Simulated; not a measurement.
The relaxed structure here is a generated cell of Nb: the first start was made by placing the elements on the sites of a structure type, and the end was not matched to a known phase here, so it may be hypothetical. Known forms of Nb include space group No. 229.

The end point of a relaxation of Nb. All values below come from PBE (plane waves to 420 eV, PAW, scalar-relativistic).

```cif
data_Nb6
_chemical_formula_sum 'Nb6'
_space_group_name_H-M_alt 'P 1'
_space_group_IT_number 1
_cell_length_a 4.75312
_cell_length_b 8.33677
_cell_length_c 2.77262
_cell_angle_alpha 90.000
_cell_angle_beta 90.000
_cell_angle_gamma 90.000
loop_
_space_group_symop_operation_xyz
  'x, y, z'
loop_
_atom_site_label
_atom_site_type_symbol
_atom_site_fract_x
_atom_site_fract_y
_atom_site_fract_z
_atom_site_occupancy
Nb1 Nb 0.50000 0.50000 0.01515 1
Nb2 Nb 0.00000 0.00000 0.98485 1
Nb3 Nb 0.00000 0.67102 0.64297 1
Nb4 Nb 0.50000 0.17102 0.35703 1
Nb5 Nb 0.50000 0.82898 0.35703 1
Nb6 Nb 0.00000 0.32898 0.64297 1
```

**Question.** Determine the symmetry and give the standard cell with its independent sites.

**Answer.** Space group Pmmn, origin choice 1 (No. 59); a = 4.7531 Å, b = 8.3368 Å, c = 2.7726 Å, α = 90.00°, β = 90.00°, γ = 90.00°

```
atom  site  symmetry       x       y       z
----  ----  --------  ------  ------  ------
Nb      2a       mm2  0.0000  0.0000  0.9848
Nb      4e       m..  0.0000  0.3290  0.6430
```

**Question.** Give the shortest distances between elements (the closest pairs, up to four, under 3.6 Å).

**Answer.** Nb–Nb 2.77 Å.

The volume per atom comes out as 18.31 Å³ and the band gap comes out as no gap (metallic). The density of states at the Fermi level is about 1.1 states/eV/atom (0.05 eV Fermi–Dirac broadening, 10×6×17 k-mesh).

No spin polarisation in the result.

The run could not lose the symmetry of its start: the end is stationary, and may be a saddle point rather than a minimum.

It was reached from a disturbed copy of a P6/mmm (No. 191) cell, against which it lies -0.12 eV/atom.
